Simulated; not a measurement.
SiGe:
Space group Pmma (No. 51); a = 3.9250 Å, b = 3.9224 Å, c = 11.0821 Å, α = β = γ = 90.00°

```tsv
atom	site	symmetry	x	y	z
Si	2e	mm2	0.2500	0.0000	0.3197
Si	2f	mm2	0.2500	0.5000	0.4397
Ge	2e	mm2	0.7500	0.0000	0.1951
Ge	2f	mm2	0.7500	0.5000	0.0648
```

Relaxed at zero pressure with PBEsol in a plane-wave PAW code.

Task: The volume is lowered by 9 % and shape and atoms relax at that volume. What pressure results, and how do the axes share the change?

Result: 9.4 GPa; a -3.0 %, b -3.1 %, c -3.2 %; the energy rises by 52 meV/atom.

Task: The gap sampled on the k-mesh is 0.26 eV before. And after?

Result: 0.08 eV.

Task: Give the new structure.

Result: 
Space group Pmma (No. 51); a = 3.8061 Å, b = 3.8018 Å, c = 10.7298 Å, α = β = γ = 90.00°

| atom | site | symmetry | x | y | z |
|---|---|---|---|---|---|
| Si | 2e | mm2 | 0.2500 | 0.0000 | 0.3195 |
| Si | 2f | mm2 | 0.2500 | 0.5000 | 0.4397 |
| Ge | 2e | mm2 | 0.7500 | 0.0000 | 0.1949 |
| Ge | 2f | mm2 | 0.7500 | 0.5000 | 0.0647 |

The phase is kept; no other phase was compared at this pressure.

The start of the workflow was typed in or built on a structure type; neither database checked (COD, Materials Project) lists it. Whether it is the stable phase at ambient conditions was not checked. The PBEsol relaxation kept the symmetry of its start; of distortions, only those at the zone centre were tested. Spin–orbit coupling is left out wherever it is not named.

Potentials: the later of the program's two PAW sets.
